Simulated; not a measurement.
According to the unnamed program at the PBEsol level (PAW), BaTiO3 in the trigonal phase (R3m; Ba on 3a, Ti on 3a, O on 9b) relaxes to a = 5.635 Å, c = 6.926 Å. Ba has 12 nearest neighbours from 2.76 Å (cuboctahedral). Against the elements it lies at -3.18 eV/atom, with no fitted shifts.

It is gapped at this level: 2.32 eV (indirect). The valence maximum lies at T and the conduction minimum at Γ. The screened hybrid HSE06 puts the gap at 3.81 eV. Gap from PBEsol with spin–orbit coupling: 2.31 eV. The hole mass is 1.2, 1.2, 2.3 mₑ (principal values).

The bulk modulus is 126 GPa. The relaxed-ion elastic constants in GPa are C11 = 265, C12 = 78.9, C13 = 42.0, C14 = -42.6, C33 = 249, C44 = 43.2. The elastic constants imply a Debye temperature near 437 K. Perturbation theory gives ε∞ = 6.15 (xx = yy), 5.71 (zz). Letting the ions move raises it to ε0 = 67.9 (xx = yy), 35.1 (zz). Born charges are Ba +2.80, Ti +6.30, O -3.03 e. The phonon dispersion is stable (no imaginary branch). Without the LO–TO term the highest mode at Γ lies at 517 cm⁻¹.

This is a known low-temperature phase of the composition, computed here at zero pressure and temperature. Symmetry was held in the PBEsol relaxation. The run is not spin-polarised. The references are the lowest solids computed at this level, not always the standard phases (solids in place of the gases). Scalar-relativistic: spin–orbit coupling is off unless named, which matters more the heavier the elements.

Potentials: the earlier of the program's two PAW sets. The files were generated under PBE; for other functionals the program regenerates the frozen cores, and for LDA and PBEsol the local potential too.
